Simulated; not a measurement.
PaBi (rocksalt structure)

Method: PBE+U (U_eff = 3 eV on Pa 5f), scalar-relativistic; collinear spin; PAW, 420 eV, Γ-centred 8×8×8 mesh, 0.05 eV Gaussian smearing. The datasets are the program's generated set soft_2.

```yaml
crystal:
  lattice:
    - [0.00000, 3.27769, 3.27769]
    - [3.27769, 0.00000, 3.27769]
    - [3.27769, 3.27769, 0.00000]
  atoms:
    - { symbol: Pa, position: [0.50000, 0.50000, 0.50000] }
    - { symbol: Bi, position: [0.00000, 0.00000, 0.00000] }
```

The cell was built from a prototype; rock salt is the usual structure of such lanthanide and actinide compounds.

Magnetic state: ferromagnetic, site spin moments Pa 1.65; Bi -0.05 μB.

The cell above was scaled in volume, with the cubic shape held. Energies are counted from the cell above.

The electronic state has lower symmetry than the lattice and leaves a non-hydrostatic stress of up to 0.9 GPa in this cell.

```tsv
V (Å³/atom)	ΔE (meV/atom)	P (GPa)	largest moment (μB)
33.28	19.3	3.3	1.60
33.80	?	?	?
34.51	2.4	1.1	1.64
35.21	0.0	0.0	1.66
35.92	2.2	-1.0	1.68
36.62	8.3	-1.8	1.70
37.68	23.7	-2.9	1.74
38.73	45.6	-3.8	1.77
```

**Question.** Fill in the withheld row.

**Answer.** ΔE (meV/atom): 10.0, P (GPa): 2.3, largest moment (μB): 1.61.

**Question.** What do the points give for the equilibrium volume, the bulk modulus and its pressure derivative (third-order Birch–Murnaghan)?

**Answer.** V0 = 35.22 Å³/atom, B0 = 51 GPa, B0′ isn't fixed: the energies give 5.6, and a fit of the pressures differs by over 0.35.

B0·V0 = 51.2 GPa × 35.22 Å³ = 11.26 eV/atom sets the scale: near the minimum ΔE ≈ ½ B0 V0 x², with x = V/V0 − 1, and a pressure of 0.5 GPa squeezes the volume by about 1 %. At the ends of the curve: x = −5.5 % predicts 17.1 meV/atom and the run gives 19.3; x = +10.0 % predicts 56.2 meV/atom and the run gives 45.6. The lopsidedness is anharmonic: atoms resist being pushed together more than being pulled apart.

The moment grows with the volume: wider spacing narrows the bands, and exchange then polarises them more fully.

With a Hubbard U or exact exchange the result depends on the state in which the open shell ends, and a lower one can't be excluded. Spin–orbit coupling, which matters for such heavy elements, is left out. The order of the orbitals lowers the symmetry, along an axis that is one of several equivalent ones. Site moments are of spin, integrated over atomic spheres. Outside insulating oxides and halides a U of this size tends to overlocalise the f electrons and swell the cell by several per cent or more; the magnetism that it makes in a metal isn't a prediction either. The moments were started parallel, and the real magnetic order may be another.

Cost: 8 of the runs behind this (inputs of 2 atoms) took 19 to 31 s of wall time each (median 22 s), on 2 threads (processor not recorded). The program was a development build.
